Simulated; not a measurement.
A starting guess for As:

```yaml
crystal:
  lattice:
    - [0.00000, 2.91558, 2.91558]
    - [2.91558, 0.00000, 2.91558]
    - [2.91558, 2.91558, 0.00000]
  atoms:
    - { symbol: As, position: [0.00000, 0.00000, 0.00000] }
    - { symbol: As, position: [0.25000, 0.25000, 0.25000] }
```

**Question.** What pressure does plane-wave PAW PBE find here?

**Answer.** 9.0 GPa.

**Question.** Cell and atoms are relaxed under the start's symmetry. What changes?

**Answer.** The volume grows by 16.2 % and the energy changes by -100 meV/atom; space group Fd-3m. Structure at the end of this first relaxation, on a coarse k-mesh:
```yaml
crystal:
  lattice:
    - [0.00000, 3.06526, 3.06526]
    - [3.06526, 0.00000, 3.06526]
    - [3.06526, 3.06526, 0.00000]
  atoms:
    - { symbol: As, position: [0.00000, 0.00000, 0.00000] }
    - { symbol: As, position: [0.25000, 0.25000, 0.25000] }
```

The start of the workflow was typed in or built on a structure type; neither database checked (COD, Materials Project) lists it. It is not the phase usual at ambient conditions (space group No. 166). The cell was relaxed with PBE under the symmetry of its start; its stability against distortions is not shown here.

Potentials: the later of the program's two PAW sets.
